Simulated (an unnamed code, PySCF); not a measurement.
## Cl2Hg (SMILES [Cl][Hg][Cl]): properties at several levels of theory

**Molecular properties.** Dipole moment: 0.00 D (M06-2X/def2-TZVPD, PySCF) [1]. Dipole moment: 0.00 D (ωB97X/def2-TZVPD, PySCF) [1]. Highest occupied level: -10.28 eV (M06-2X/def2-TZVPD, PySCF) [1]. Highest occupied level: -7.60 eV (PBE/def2-TZVPD, PySCF) [1]. Highest occupied level: -11.38 eV (ωB97X/def2-TZVPD, PySCF) [1]. Mean static polarisability: 60.9 bohr³ (M06-2X/def2-TZVPD, PySCF) [1]. Mean static polarisability: 64.6 bohr³ (PBE/def2-TZVPD, PySCF) [1]. Mean static polarisability: 60.5 bohr³ (ωB97X/def2-TZVPD, PySCF) [1]. Orbital gap: 8.67 eV (M06-2X/def2-TZVPD, PySCF) [1]. Orbital gap: 4.10 eV (PBE/def2-TZVPD, PySCF) [1]. Orbital gap: 10.90 eV (ωB97X/def2-TZVPD, PySCF) [1]. Atomisation energy: 108.4 kcal/mol (CCSD(T)/CBS(def2-TZVPP,def2-QZVPP) + [CCSDT(Q) - CCSD(T)]/def2-SVP, the unnamed code) [2]. Atomisation energy De: 450.2 kJ/mol (RI-MP2/CBS(def2-TZVPPD,def2-QZVPPD)+[CCSD(T)-MP2]/def2-TZVPPD, the unnamed code) [3]. Vertical ionisation energy (to the doublet): 11.61 eV (RI-MP2/CBS(def2-TZVPPD,def2-QZVPPD)+[CCSD(T)-MP2]/def2-TZVPPD, the unnamed code) [3].

[1] gas phase, geometry B3LYP-D3(BJ)/def2-TZVP. [2] electronic, to ground-state atoms. No spin-orbit coupling. [3] geometry B3LYP-D3(BJ)/def2-TZVP (unnamed code). Frozen core, no spin-orbit coupling.

Each value carries the errors of the level beside it; levels differ from row to row.
